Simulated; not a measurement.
TiSi (CsCl type, Pm-3m) under volume change, plane-wave PAW r²SCAN, scaled uniformly.

```csv
V (Å³/atom),E − E(relaxed) (meV/atom),P (GPa)
13.557,58.0,15.17
14.004,24.2,9.22
14.451,5.7,4.19
14.898,0.0,0.00
15.344,5.3,-3.69
15.791,20.1,-6.89
16.238,43.3,-9.63
```

Task: What does a third-order Birch–Murnaghan fit give for V₀, B₀ and B′?

Result: V₀ = 14.89 Å³/atom, B₀ = 133 GPa, B′ = 4.1.

A made-up cell: these elements were put on the sites of a structure type; neither database checked (COD, Materials Project) lists it. COD files the formula under space group No. 25. Its standing as an ambient phase is unchecked. Symmetry was held in the r²SCAN relaxation. At this level the phase is mechanically unstable. The run is not spin-polarised.

Potentials: the earlier of the program's two PAW sets. The files were generated under PBE; for other functionals the program regenerates the frozen cores, and for LDA and PBEsol the local potential too.
